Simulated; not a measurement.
Data:

TiAlB:
Space group Cmcm (No. 63); a = 3.250 Å, b = 14.572 Å, c = 3.037 Å, α = 90.00°, β = 90.00°, γ = 90.00°

| atom | site | symmetry | x | y | z |
|---|---|---|---|---|---|
| Al | 4c | m2m | 0.0000 | 0.6946 | 0.2500 |
| B | 4c | m2m | 0.0000 | 0.5294 | 0.2500 |
| Ti | 4c | m2m | 0.0000 | 0.0828 | 0.7500 |
(The calculation used a cell of 6 atoms; values per cell refer to that cell.)

This is the PBEsol-relaxed structure.

All from plane-wave PAW PBEsol, unless another level is named. Estimate the electronic character.

metallic (no gap).

Give the density of states at the Fermi level.

0.36 states/eV per atom (mean over ±0.08 eV).

Give the formation energy from the elements (no fitted shifts).

-0.66 eV/atom.

The start of the workflow was typed in or built on a structure type; neither database checked (COD, Materials Project) lists it. Its standing as an ambient phase is unchecked. The PBEsol relaxation kept the symmetry of its start; its stability against distortions is not shown here. No spin polarisation was allowed. The references are the lowest solids computed at this level, not always the standard phases.

Potentials: the earlier of the program's two PAW sets. The files were generated under PBE; for other functionals the program regenerates the frozen cores, and for LDA and PBEsol the local potential too.
